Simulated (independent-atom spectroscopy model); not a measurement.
## RbBiF₄: X-ray fluorescence

Material: RbBiF₄, density 5.595 g/cm³ (from a DFT-relaxed cell). Calculated with the Sherman equation for a thick sample under monochromatic light: primary fluorescence only, ideal detector. Only a fixed set of main lines is modelled (Kα, Kβ; from Sc Lℓ, Lη, Lα, Lβ1-4,6,15, Lγ1-3; from Gd Mα and Mβ, which are rough), and Siegbahn partners within 80 eV are merged at their weighted mean. Lines under 1 keV or 0.3 % are left out.

Conditions: 20.216 keV photons, incidence 45°, take-off 45° from the surface.

```tsv
energy (keV)	assignment	relative intensity	depth (μm)
2.422	Bi Mα1,2	1.3	1.0
2.525	Bi Mβ	0.82	1.1
9.419	Bi Lℓ	3.3	7.5
10.731	Bi Lα2	7.8	9.1
10.839	Bi Lα1	69.3	9.2
11.712	Bi Lη	1.3	10
12.480	Bi Lβ6	1.2	11
12.691	Bi Lβ4	4.9	11
12.976	Bi Lβ2,15	18.7	12
13.024	Bi Lβ1	55.6	12
13.211	Bi Lβ3	5.5	12
13.375	Rb Kα1,2	100.0	12
14.958	Rb Kβ1,3	12.4	9.5
15.185	Rb Kβ2	1.4	9.7
15.248	Bi Lγ1	8.2	8.2
15.582	Bi Lγ2	0.96	8.5
15.709	Bi Lγ3	1.1	8.6
```

The depth is the 1/e sampling depth of each line in this geometry.

No peak is listed for F: its lines are not excited, lie outside the range or fall under the cut.
